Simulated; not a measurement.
## ZnCl₄: competing structures

These are results of DFT PBE, scalar-relativistic, plane waves, PAW, not measurements. All cells share a 420 eV cutoff and Γ-centred k meshes spaced at most about 0.3 Å⁻¹ (about 0.25 or finer for metals, 2π included). No spin polarisation.

Formation energies are uncorrected and refer to the elements' standard structures at the same level (Cl₂ as a molecule).

These are static total energies at zero pressure. Larger cells and other orderings weren't all tried, so the list isn't exhaustive. Weakly bound directions are ill-defined at this level, which has no dispersion term (I-43m, P6/mmm), and this can change margins and order among such cells. Kohn–Sham gaps at this level usually fall short of measured ones. A magnetic state wasn't ruled out in cells without spin, among them I-43m, Im-3m.

Invented guesses were relaxed alike, and ends that match in structure were merged. ΔE counts from the first row. Coordination counts Cl atoms around Zn (those within 1.25 times the shortest such distance or 1.15 times the sum of covalent radii; the shortest distance is added where it is long for a bond). The ends were matched against large subsets of the Crystallography Open Database and the Materials Project, so a missing match doesn't prove that a structure is unreported.

```tsv
#	reached from	type and space group	atoms	Å³/atom	coordination	ΔE (meV/atom)	gap on mesh (eV)	in databases
1	GeF4 type (I-43m)	I-43m (No. 217)	5	27.8	Zn 4	0	0.00	no match
2	CrGa4 type (Im-3m)	Im-3m (No. 229)	5	23.2	Zn 8 from 2.7 Å	198	0.00	no match
3	random cell	P6/mmm (No. 191)	5	52.9	Zn 12 from 4.6 Å	493	0.98	no match
```

The lowest: Space group I-43m (No. 217), cubic, a = 6.528 Å. Zn is surrounded by 4 Cl at 2.28 Å; Cl is surrounded by 1 Zn at 2.28 Å. Its energy over the elements is −0.29 eV/atom. It lies below the elements, which doesn't yet make it stable against other compounds or structures. An observed structure of this formula, if there is one, may be missing.

```xyz
5
Lattice="-3.2638 3.2638 3.2638 3.2638 -3.2638 3.2638 3.2638 3.2638 -3.2638" Properties=species:S:1:pos:R:3 pbc="T T T"
Zn    0.0000    0.0000    0.0000
Cl    1.3164    1.3164    1.3164
Cl   -1.9474    1.9474    1.9474
Cl    1.9474    1.9474   -1.9474
Cl    1.9474   -1.9474    1.9474
```

The second: Space group Im-3m (No. 229), cubic, a = 6.147 Å. Around Zn lie 8 Cl at 2.66 Å; around Cl lie 2 Zn at 2.66 Å and 6 Cl at 3.07 Å. Counting Cl atoms around Zn, the first has Zn 4 and the second has Zn 8 from 2.7 Å. Cells relaxed within their symmetry can be saddle points.

Space group Im-3m (No. 229). a = 6.147 Å, b = 6.147 Å, c = 6.147 Å, α = 90.00°, β = 90.00°, γ = 90.00°
```csv
atom,site,symmetry,x,y,z
Zn,2a,m-3m,0.0000,0.0000,0.0000
Cl,8c,.-3m,0.2500,0.2500,0.7500
```

Some types were kept out of the candidates beforehand, so the set may lack a known form.
